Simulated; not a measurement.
Data sheet: AgPt3 (DFT)

AgPt₃ (Cu3Au type, Pm-3m), a = b = c = 3.9687 Å, α = β = γ = 90.00°.

Space group Pm-3m (No. 221), Cu3Au type; conventional cell a = b = c = 3.969 Å, α = β = γ = 90.00°.

Method: r²SCAN in a plane-wave PAW code. The cell and atoms are relaxed at this level. Other levels are named where they apply.

**Cell and energy**

- Volume per atom = 15.63 Å³
- Density = 18.41 g/cm³
- Formation energy from the elements (no fitted shifts) = 0.004 eV/atom

**Electronic structure**

- Electronic character: metallic (no gap)
- Density of states at the Fermi level: 0.87 states/eV per atom (mean over ±0.08 eV)
- Gap with spin–orbit coupling: none (metallic)

**Mechanics**

* **Bulk modulus (Birch–Murnaghan fit)**: 221 GPa
* **Pressure derivative B′**: 5.5
* **Elastic constants (relaxed ions, GPa)**: C11 = 277, C12 = 193, C44 = 84.7
* **Mechanical stability**: stable (all eigenvalues of C positive)
* **Hill bulk and shear moduli**: 221 and 63.9 GPa
* **Young's modulus**: 175 GPa
* **Poisson's ratio**: 0.37
* **Debye temperature from the elastic constants**: 250 K

**Phonons**

* **Highest zone-centre frequency**: 197 cm⁻¹
* **Zone-centre stability**: no imaginary mode at Γ

**Charges**

- Bader charges = Ag +0.35, Pt -0.12 e

The workflow started from an entry of the Crystallography Open Database (COD). Its standing as an ambient phase is unchecked. The cell was relaxed with r²SCAN under the symmetry of its start. No spin polarisation was allowed. As this level gives no gap, shear constants depend on the k-mesh and smearing (Fermi–Dirac, 0.1 eV here). As this level gives no gap, phonon frequencies hold no LO–TO term and depend on the k-mesh and smearing (Fermi–Dirac, 0.1 eV here). The references are the lowest solids computed at this level, not always the standard phases. Spin–orbit coupling is left out wherever it is not named.

Potentials: the later of the program's two PAW sets.
